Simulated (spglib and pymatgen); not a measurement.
```cif
data_Ca4S4
_chemical_formula_sum 'Ca4 S4'
_space_group_name_H-M_alt 'Fm-3m'
_space_group_IT_number 225
_space_group_name_Hall '-F 4 2 3'
_cell_length_a 5.70475
_cell_length_b 5.70475
_cell_length_c 5.70475
_cell_angle_alpha 90.000
_cell_angle_beta 90.000
_cell_angle_gamma 90.000
loop_
_atom_site_label
_atom_site_type_symbol
_atom_site_symmetry_multiplicity
_atom_site_Wyckoff_symbol
_atom_site_fract_x
_atom_site_fract_y
_atom_site_fract_z
_atom_site_occupancy
Ca1 Ca 4 a 0.00000 0.00000 0.00000 1
S1 S 4 b 0.50000 0.50000 0.50000 1
```

### Question
What layers does a cut along (211) meet, and what is the surface unit cell?

### Answer
Surface mesh 4.034 Å × 9.881 Å, angle 90.0°, area 39.86 Å². The stacking repeats (up to a lateral shift) every 1.164 Å. Layers (atoms within 0.1 Å grouped), per mesh:

```tsv
layer	height (Å)	atoms	formal charge	gap to next (Å)
1	0.00	Ca S	0	1.16
```

With formal charges Ca +2, S -2: every layer is neutral, Tasker type I (non-polar).

The structure is the DFT-relaxed one (GGA, GGA+U or r2SCAN) of Materials Project entry mp-1672. By spglib and pymatgen, symprec 0.01 Å.
